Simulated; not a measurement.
CsSnBr3:
```
CELL_PARAMETERS angstrom
      5.81925     0.00000     0.00000
      0.00000     5.81925     0.00000
      0.00000     0.00000     5.81925
ATOMIC_POSITIONS crystal
  Cs 0.00000 0.00000 0.00000
  Sn 0.50000 0.50000 0.50000
  Br 0.00000 0.50000 0.50000
  Br 0.50000 0.50000 0.00000
  Br 0.50000 0.00000 0.50000
```

Relaxed with r²SCAN. Plane-wave PAW r²SCAN gives a gap of 0.61 eV.

What gap does HSE06 give on the same cell (PAW)?

0.81 eV, 0.19 eV more. The hybrid was solved on a coarser mesh and at special points; its gap is the smallest among all of these.

```json
[
 {"k": "Γ", "v1 r²SCAN": "-3.29", "c1 r²SCAN": "2.51", "v1 HSE06": "(withheld)", "c1 HSE06": "(withheld)"},
 {"k": "R", "v1 r²SCAN": "0.00", "c1 r²SCAN": "0.61", "v1 HSE06": "0.00", "c1 HSE06": "0.81"},
 {"k": "M", "v1 r²SCAN": "-1.07", "c1 r²SCAN": "1.14", "v1 HSE06": "(withheld)", "c1 HSE06": "(withheld)"},
 {"k": "X", "v1 r²SCAN": "-2.20", "c1 r²SCAN": "1.61", "v1 HSE06": "(withheld)", "c1 HSE06": "(withheld)"}
]
```

Top valence (v1) and lowest conduction level (c1) in eV from each method's valence maximum (which need not be a listed point): supply the withheld HSE06 values.


- Γ, v1 HSE06: -3.65
- Γ, c1 HSE06: 2.64
- M, v1 HSE06: -1.15
- M, c1 HSE06: 1.36
- X, v1 HSE06: -2.37
- X, c1 HSE06: 1.86

Cost on shared cores: the r²SCAN run (SCF on a 5×5×5 mesh, then bands and DOS) about 90 core-seconds (a rough figure), the HSE06 run (SCF on 3×3×3, then a few points) about 3 core-minutes (a rough figure); the tasks are unlike.

Space group Pm-3m (cubic perovskite). The cell was relaxed with r²SCAN under the symmetry of its start; of distortions, only those at the zone centre were tested. Spin–orbit coupling is left out wherever it is not named.

Potentials: the later of the program's two PAW sets.
